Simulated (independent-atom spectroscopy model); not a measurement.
**X-ray reflectivity of Nb₂O₅ / Si / SiO₂**

Model calculation of the specular X-ray reflectivity by Parratt recursion with Névot-Croce roughness and Henke factors; no beam divergence or background; θ is the grazing angle of incidence, not 2θ. Photon energy 8047.8 eV; layers from the top.

```
layer  density (g/cm³)  thickness (nm)  roughness of its top (nm)
Nb₂O₅             4.57            3.77                       0.56
   Si             2.31            15.4                       0.99
 SiO₂              2.2       substrate                       0.93
```

```
θ (°)  log₁₀ R
  0.1    -0.01
 0.15    -0.02
  0.2    -0.05
 0.25    -0.54
  0.3    -0.96
 0.35    -1.19
  0.4    -1.38
 0.45    -1.58
  0.5    -1.78
 0.55    -1.95
  0.6    -2.11
 0.65    -2.28
  0.7    -2.48
 0.75    -2.67
  0.8    -2.84
 0.85    -3.02
  0.9    -3.22
 0.95    -3.42
    1    -3.60
 1.05    -3.75
  1.1    -3.91
 1.15    -4.06
  1.2    -4.17
 1.25    -4.24
  1.3    -4.31
 1.35    -4.39
  1.4    -4.47
 1.45    -4.53
  1.5    -4.59
 1.55    -4.68
  1.6    -4.77
 1.65    -4.86
  1.7    -4.95
 1.75    -5.05
  1.8    -5.16
 1.85    -5.27
  1.9    -5.37
 1.95    -5.48
    2    -5.58
 2.05    -5.69
  2.1    -5.80
 2.15    -5.90
  2.2    -6.00
 2.25    -6.11
  2.3    -6.21
 2.35    -6.31
  2.4    -6.41
 2.45    -6.51
  2.5    -6.61
 2.55    -6.72
  2.6    -6.82
 2.65    -6.92
  2.7    -7.03
 2.75    -7.14
  2.8    -7.24
 2.85    -7.35
  2.9    -7.46
 2.95    -7.57
    3    -7.68
 3.05    -7.80
```

The reflectivity stays below one half from 0.25° on. Away from its ends the grid shows no minima deeper than 0.02 in log₁₀ R, and log₁₀ R is -7.8 at 3.05°.
